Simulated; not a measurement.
Input, command and steps of a relaxation.

```yaml
crystal:
  lattice:
    - [5.5710780607, 0.0, 0.0]
    - [0.0, 5.5710780607, 0.0]
    - [0.0, 0.0, 5.5710780607]
  atoms:
    - { symbol: Si, position: [0.2625309406, 0.2625309406, 0.2625309406] }
    - { symbol: Si, position: [0.0, 0.5, 0.5] }
    - { symbol: Si, position: [0.5, 0.5, 0.0] }
    - { symbol: Si, position: [0.5, 0.0, 0.5] }
    - { symbol: Si, position: [0.7374690594, 0.2625309406, 0.7374690594] }
    - { symbol: Si, position: [0.7374690594, 0.7374690594, 0.2625309406] }
    - { symbol: Si, position: [0.2625309406, 0.7374690594, 0.7374690594] }
    - { symbol: Sn, position: [0.0, 0.0, 0.0] }
basis:
  ecutwfc: 420
kpoints:
  mp_grid: { grid: [6, 6, 6] }
hamiltonian:
  xc: pbesol
scf:
  occupations: { method: gaussian, width: 0.1 }
output:
  forces: true
  stress: true
  eigenvalues: true
relax:
  adjacent_minimum: "off"
  f_tol: 0.01
  max_steps: 60
  cell: { stress_tol: 0.1 }
```

```bash
dft run input.yaml --threads 2 --pin off --max-ram 5120MiB --backend cpu --events-out ev --progress --plain --runs-dir out
```

Theory: DFT PBEsol, scalar-relativistic, plane waves, PAW.

Of 4 frames 3 are shown, positions in Å and forces in eV/Å; the SCF threshold varies from step to step. Steps run on the plane waves of an earlier cell, with a Pulay correction in the pressure. The basis is chosen afresh for the last frame, the zero of the energies, and at times for earlier ones too; energy and pressure step there, also at an unchanged geometry.

```xyz
8
Lattice="5.5711 0.0000 0.0000 0.0000 5.5711 0.0000 0.0000 0.0000 5.5711" Properties=species:S:1:pos:R:3:forces:R:3 pbc="T T T" step=1 free_energy_over_end_meV_per_atom=0.16 pressure_GPa=-0.17
Si    1.4626    1.4626    1.4626   -0.0542   -0.0542   -0.0542
Si    0.0000    2.7855    2.7855    0.0000    0.0000    0.0000
Si    2.7855    2.7855    0.0000    0.0000    0.0000    0.0000
Si    2.7855    0.0000    2.7855    0.0000    0.0000    0.0000
Si    4.1085    1.4626    4.1085    0.0542   -0.0542    0.0542
Si    4.1085    4.1085    1.4626    0.0542    0.0542   -0.0542
Si    1.4626    4.1085    4.1085   -0.0542    0.0542    0.0542
Sn    0.0000    0.0000    0.0000    0.0000    0.0000    0.0000
8
Lattice="5.5658 0.0000 0.0000 0.0000 5.5658 0.0000 0.0000 0.0000 5.5658" Properties=species:S:1:pos:R:3:forces:R:3 pbc="T T T" step=2 free_energy_over_end_meV_per_atom=0.07 pressure_GPa=0.12
Si    1.4555    1.4555    1.4555    0.0374    0.0374    0.0374
Si    0.0000    2.7829    2.7829    0.0000    0.0000    0.0000
Si    2.7829    2.7829    0.0000    0.0000    0.0000    0.0000
Si    2.7829    0.0000    2.7829    0.0000    0.0000    0.0000
Si    4.1103    1.4555    4.1103   -0.0374    0.0374   -0.0374
Si    4.1103    4.1103    1.4555   -0.0374   -0.0374    0.0374
Si    1.4555    4.1103    4.1103    0.0374   -0.0374   -0.0374
Sn    0.0000    0.0000    0.0000    0.0000    0.0000    0.0000
8
Lattice="5.5680 0.0000 0.0000 0.0000 5.5680 0.0000 0.0000 0.0000 5.5680" Properties=species:S:1:pos:R:3:forces:R:3 pbc="T T T" step=4 free_energy_over_end_meV_per_atom=0.00 pressure_GPa=0.00
Si    1.4584    1.4584    1.4584   -0.0004   -0.0004   -0.0004
Si    0.0000    2.7840    2.7840    0.0000    0.0000    0.0000
Si    2.7840    2.7840    0.0000    0.0000    0.0000    0.0000
Si    2.7840    0.0000    2.7840    0.0000    0.0000    0.0000
Si    4.1096    1.4584    4.1096    0.0004   -0.0004    0.0004
Si    4.1096    4.1096    1.4584    0.0004    0.0004   -0.0004
Si    1.4584    4.1096    4.1096   -0.0004    0.0004    0.0004
Sn    0.0000    0.0000    0.0000    0.0000    0.0000    0.0000
```

It took 14 s on 2 threads of Intel(R) Xeon(R) 6975P-C (Granite Rapids) (shared host), peak memory 0.49 GiB.